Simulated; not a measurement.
## Mg started on an In site next to In started in the widest void in zincblende InP, 65 atoms, charge 0

Level of theory: DFT, PBEsol, PAW, plane waves.

Command:

```sh
dft run in.yaml --threads 4 --pin off --max-ram 42750MiB --runs-dir r --events-out ev --progress --plain --backend cuda --devices 0, --max-vram 37GiB
```

The input less its lattice and atoms:

```yaml
crystal:
  symmetry: { detect: false }
kpoints:
  mp_grid: { grid: [1, 1, 1], shift: [0.25, 0.25, 0.25] }
hamiltonian:
  xc: pbesol
scf:
  occupations: { method: fermi_dirac, width: 0.01 }
relax:
  f_tol: 0.03
  max_steps: 80
  escape_saddle: false
  adjacent_minimum: "off"
output:
  forces: true
  eigenvalues: true
  populations: true
  write_density: true
  write_potential: true
  elf: true
  volumetric_format: npy
```

Start:

```
In Mg P
1.0
    11.75602    0.00000    0.00000
     0.00000   11.75602    0.00000
     0.00000    0.00000   11.75602
In Mg P
32 1 32
Direct
  0.99832 0.00197 0.99666
  0.99876 0.00107 0.50329
  0.00007 0.49907 0.99708
  0.99983 0.49943 0.50220
  0.49492 0.99943 0.99879
  0.50042 0.99947 0.49844
  0.50277 0.49979 0.00061
  0.25197 0.24843 0.00023
  0.24958 0.25044 0.49997
  0.25095 0.75060 0.00070
  0.24821 0.74812 0.50096
  0.74989 0.24924 0.00065
  0.75449 0.25135 0.49767
  0.75207 0.75159 0.99713
  0.75096 0.75008 0.49861
  0.25173 0.99937 0.25036
  0.24733 0.00096 0.74941
  0.24587 0.49832 0.24923
  0.24801 0.50166 0.75260
  0.74863 0.99898 0.25024
  0.74993 0.00019 0.74799
  0.75035 0.49987 0.24971
  0.74886 0.49816 0.75037
  0.99686 0.25262 0.25060
  0.99859 0.25450 0.75036
  0.00046 0.75105 0.25048
  0.99909 0.74925 0.75139
  0.49809 0.24824 0.24940
  0.49926 0.24875 0.75368
  0.50137 0.75218 0.25385
  0.49923 0.74964 0.74773
  0.37248 0.37660 0.37500
  0.49841 0.49859 0.49644
  0.12386 0.12608 0.12594
  0.12671 0.12490 0.62732
  0.12689 0.62558 0.12775
  0.12526 0.62276 0.62479
  0.62679 0.12449 0.12618
  0.62766 0.12674 0.62790
  0.62713 0.62724 0.12837
  0.62569 0.62450 0.62675
  0.37682 0.37470 0.12511
  0.37356 0.37683 0.62483
  0.37541 0.87567 0.12454
  0.37492 0.87685 0.62490
  0.87561 0.37514 0.12914
  0.87524 0.37618 0.62357
  0.87217 0.87869 0.12642
  0.87277 0.87517 0.62548
  0.37617 0.12126 0.37706
  0.37336 0.12577 0.87547
  0.37378 0.62762 0.37366
  0.37576 0.62731 0.87383
  0.87675 0.12372 0.37653
  0.87543 0.12482 0.87685
  0.87939 0.62455 0.37661
  0.87536 0.62371 0.87630
  0.12626 0.37651 0.37407
  0.12224 0.37803 0.87321
  0.12468 0.87385 0.37697
  0.12462 0.87263 0.87444
  0.62558 0.37452 0.37391
  0.62849 0.37283 0.87210
  0.62452 0.87476 0.37615
  0.62332 0.87422 0.87276
```

Steps:

| step | energy less the first (eV) | largest force component (eV/Å) |
| --- | --- | --- |
| start | 0.000 | 2.261 |
| 1 | -1.737 | 0.504 |
| 2 | -2.002 | 0.076 |
| 3 | -2.009 | 0.024 |

A structure on the way, about -2.00 eV from the start:

```xyz
65
Lattice="11.7560 0.0000 0.0000 0.0000 11.7560 0.0000 0.0000 0.0000 11.7560" Properties=species:S:1:pos:R:3 pbc="T T T"
In    0.0138    0.0131    0.0079
In   11.7165   11.7191    5.8671
In   11.7143    5.8639   11.7207
In   11.7472    5.8839    5.8869
In    5.8565   11.7167   11.7167
In    5.8834   11.7487    5.8851
In    5.8842    5.8830   11.7508
In    2.9442    2.9453    0.0031
In    2.7930    2.7823    6.0674
In    2.9651    8.8535   11.7228
In    2.9453    8.8148    5.8654
In    8.8551    2.9582   11.7240
In    8.8198    2.9488    5.8601
In    8.8073    8.8108    0.0074
In    8.8416    8.8329    5.8902
In    2.9417    0.0025    2.9505
In    2.9538   11.7159    8.8542
In    2.7698    6.0581    2.7848
In    2.9467    5.8646    8.8270
In    8.8455   11.7163    2.9606
In    8.8014    0.0114    8.8088
In    8.8171    5.8684    2.9474
In    8.8281    5.8885    8.8381
In   11.7513    2.9433    2.9477
In   11.7130    2.9665    8.8565
In   11.7145    8.8625    2.9595
In    0.0031    8.8066    8.8100
In    6.0580    2.7851    2.7869
In    5.8556    2.9485    8.8220
In    5.8597    8.8216    2.9516
In    5.8857    8.8393    8.8330
In    4.4733    4.4831    4.4741
Mg    6.0461    6.0396    6.0348
P     1.4799    1.4816    1.4814
P     1.3510    1.3598    7.4607
P     1.3487    7.4634    1.3510
P     1.4807    7.3391    7.3442
P     7.4529    1.3537    1.3538
P     7.3356    1.4861    7.3406
P     7.3363    7.3437    1.4842
P     7.4323    7.4354    7.4335
P     4.4087    4.4151    1.4788
P     4.4012    4.4068    7.3469
P     4.4063   10.2964    1.4738
P     4.4087   10.2807    7.3472
P    10.2919    4.4096    1.4736
P    10.2766    4.4158    7.3477
P    10.2831   10.2909    1.4447
P    10.2842   10.2890    7.3711
P     4.4161    1.4759    4.4139
P     4.4044    1.4674   10.2924
P     4.3968    7.3432    4.3987
P     4.4142    7.3484   10.2813
P    10.2872    1.4667    4.4101
P    10.2864    1.4464   10.2866
P    10.2826    7.3484    4.4122
P    10.2808    7.3637   10.2853
P     1.4723    4.4105    4.4173
P     1.4661    4.4107   10.2979
P     1.4680   10.2925    4.4140
P     1.4471   10.2810   10.2876
P     7.3468    4.4022    4.3996
P     7.3455    4.4097   10.2836
P     7.3469   10.2755    4.4177
P     7.3634   10.2878   10.2875
```

End:

```xyz
65
Lattice="11.7560 0.0000 0.0000 0.0000 11.7560 0.0000 0.0000 0.0000 11.7560" Properties=species:S:1:pos:R:3 pbc="T T T"
In    0.0093    0.0109    0.0093
In   11.7154   11.7180    5.8581
In   11.7147    5.8572   11.7180
In   11.7471    5.8812    5.8838
In    5.8525   11.7175   11.7166
In    5.8819   11.7473    5.8835
In    5.8810    5.8816   11.7497
In    2.9443    2.9460    0.0087
In    2.7904    2.7850    6.0726
In    2.9628    8.8550   11.7218
In    2.9432    8.8133    5.8665
In    8.8552    2.9609   11.7229
In    8.8140    2.9455    5.8640
In    8.8080    8.8099    0.0061
In    8.8375    8.8345    5.8897
In    2.9431    0.0074    2.9495
In    2.9557   11.7190    8.8561
In    2.7755    6.0676    2.7862
In    2.9435    5.8651    8.8186
In    8.8493   11.7193    2.9617
In    8.8049    0.0070    8.8108
In    8.8123    5.8667    2.9465
In    8.8293    5.8881    8.8376
In    0.0029    2.9466    2.9485
In   11.7161    2.9647    8.8559
In   11.7164    8.8592    2.9621
In    0.0016    8.8094    8.8109
In    6.0647    2.7863    2.7878
In    5.8607    2.9459    8.8171
In    5.8615    8.8160    2.9468
In    5.8844    8.8383    8.8352
In    4.4766    4.4868    4.4818
Mg    6.0502    6.0489    6.0471
P     1.4725    1.4756    1.4776
P     1.3441    1.3497    7.4627
P     1.3426    7.4656    1.3459
P     1.4714    7.3438    7.3461
P     7.4579    1.3478    1.3473
P     7.3410    1.4755    7.3447
P     7.3413    7.3449    1.4750
P     7.4368    7.4418    7.4408
P     4.4113    4.4167    1.4829
P     4.4015    4.4045    7.3467
P     4.4079   10.2948    1.4737
P     4.4067   10.2799    7.3488
P    10.2910    4.4120    1.4735
P    10.2741    4.4123    7.3495
P    10.2821   10.2872    1.4527
P    10.2849   10.2890    7.3609
P     4.4147    1.4805    4.4172
P     4.4062    1.4711   10.2928
P     4.3971    7.3444    4.4004
P     4.4102    7.3487   10.2795
P    10.2893    1.4701    4.4102
P    10.2837    1.4532   10.2852
P    10.2783    7.3486    4.4112
P    10.2831    7.3573   10.2869
P     1.4800    4.4130    4.4180
P     1.4696    4.4103   10.2950
P     1.4697   10.2929    4.4128
P     1.4508   10.2831   10.2871
P     7.3428    4.4021    4.4023
P     7.3463    4.4087   10.2814
P     7.3473   10.2759    4.4127
P     7.3560   10.2873   10.2885
```

Self-consistency was reached.

Time: 8.8 s of wall time on one NVIDIA H100 with 4 processor threads, on a host shared with other runs; peak host memory 1.6 GiB.

How much energy did the relaxation gain, and which atom moved most?

2.01 eV in 3 steps, from a start with small random displacements (neighbours that lie too close to an added atom are first pushed off); atom 33 (Mg) moved 0.34 Å, the median atom 0.04 Å (drift of the whole cell removed).

The one k point has no symmetry partners, which can distort the end along one axis.
